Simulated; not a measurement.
KNi2S2:
```
KNi2S2
1.0
   -1.85393     1.85393     6.57015
    1.85393    -1.85393     6.57015
    1.85393     1.85393    -6.57015
S K Ni
2 1 2
Direct
  0.35127   0.35127   0.00000
  0.64873   0.64873   0.00000
  0.00000   0.00000   0.00000
  0.75000   0.25000   0.50000
  0.25000   0.75000   0.50000
```
The run is spin-polarised; directions of the spins, atom by atom: ↑ ↑ 0 ↑ ↑.

Relaxed with r²SCAN. Special points in fractions of this cell's reciprocal vectors: Γ (0.000, 0.000, 0.000); X (0.000, 0.000, 0.500); P (0.250, 0.250, 0.250); N (0.000, 0.500, 0.000); M (0.500, 0.500, -0.500); S (0.270, 0.730, -0.270); S0 (-0.270, 0.270, 0.270); R (-0.040, 0.040, 0.500); G (0.500, 0.500, -0.040).

List the band energies nearest the Fermi level at these points for DFT-r²SCAN with PAW potentials.

In eV from the Fermi level; about four levels below and three above (degenerate sets whole), none deeper than 8.9 eV; points with the same levels are listed once.

```
k                      below                above
---  -----------------------  -------------------
Γ ↑  -2.06 -1.85 -1.85 -0.27       0.10 0.10 2.36
X ↑  -2.36 -2.31 -1.58 -1.57       3.55 4.83 4.96
P ↑  -2.34 -2.34 -1.57 -1.57  4.02 4.04 4.98 4.98
N ↑  -0.90 -0.80 -0.57 -0.46       3.59 4.58 4.92
M ↑  -2.06 -1.83 -1.83 -1.34       0.10 0.10 3.40
S ↑  -0.99 -0.67 -0.67 -0.35       3.38 4.32 5.06
R ↑  -2.28 -2.25 -1.57 -1.53       3.60 4.85 5.00
Γ ↓  -1.34 -1.12 -0.52 -0.52  0.33 0.38 1.25 1.25
X ↓  -1.47 -1.43 -0.99 -0.99       0.33 0.34 3.98
P ↓  -1.45 -1.45 -0.99 -0.99       0.34 0.34 4.44
N ↓  -1.58 -1.58 -1.49 -1.43       0.16 0.20 0.75
M ↓  -1.07 -0.81 -0.50 -0.50       0.38 1.25 1.25
S ↓  -1.72 -1.47 -1.44 -1.41       0.03 0.38 0.70
R ↓  -1.48 -1.36 -0.99 -0.96       0.34 0.34 4.04
```

Space group I4/mmm. The workflow started from an entry of the Crystallography Open Database (COD). Whether it is the stable phase at ambient conditions was not checked. The r²SCAN relaxation kept the symmetry of its start; whether a distortion lowers the energy is not shown. Spin order of the final state: ferromagnetic, the only order run, not a proven ground state. Other orbital occupations within this spin state were not tried. No Hubbard U is applied. Real KNi2S2 is a metal without magnetic order: the ferromagnetism and the spin splitting of these levels belong to the r²SCAN state, not to the measured compound.

Potentials: the later of the program's two PAW sets.
